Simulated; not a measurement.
The start is a generated cell, GdScO3 placed in the GdFeO3 structure type. The structure is fully relaxed (lattice and positions, P = 0) with PBEsol (plane waves to 420 eV, PAW, scalar-relativistic). The first steps use a coarse 4×3×4 k-mesh.

Initial structure:
```
GdScO3
1.0
    5.57905     0.00000     0.00000
    0.00000     7.87203     0.00000
    0.00000     0.00000     5.56043
Gd Sc O
4 4 12
Direct
  0.48770   0.25000   0.99160
  0.98770   0.25000   0.50840
  0.51230   0.75000   0.00840
  0.01230   0.75000   0.49160
  0.00000   0.00000   0.00000
  0.50000   0.50000   0.50000
  0.00000   0.50000   0.00000
  0.50000   0.00000   0.50000
  0.03130   0.25000   0.05860
  0.53130   0.25000   0.44140
  0.96870   0.75000   0.94140
  0.46870   0.75000   0.55860
  0.28800   0.53700   0.21300
  0.78800   0.96300   0.28700
  0.71200   0.03700   0.78700
  0.21200   0.46300   0.71300
  0.71200   0.46300   0.78700
  0.21200   0.03700   0.71300
  0.28800   0.96300   0.21300
  0.78800   0.53700   0.28700
```
Spin-polarised start, with parallel moments on Gd.

- Initial pressure = +2.6 GPa (positive: the cell is compressed)
- Outcome = The space group stays Pnma (No. 62) (the run could not lower it); the end is AFLOW prototype AB3C_oP20_62_c_cd_a (as in CaTiO3), with 20 atoms in the primitive magnetic cell
- Volume change = +0.7 %, from 12.21 to 12.30 Å³/atom
- Moments at the end = net 1.40 μB/atom, ferromagnetic
- Optimiser moves = 7

Final values are on a 5×4×5 k-mesh of the relaxed cell. Spin state reached: ferromagnetic (net 1.40 μB/atom), from parallel starting moments; other spin orders were not run from this start. The d or f electrons are treated with no Hubbard U. The f-shell occupation is the one the SCF fell into and was not checked against other states.

The run could not lose the symmetry of its start.

The first start was generated by placing the elements on the sites of a structure type. A measured structure of GdScO3 has the same space group, Pnma (No. 62); the sites were not compared with it.
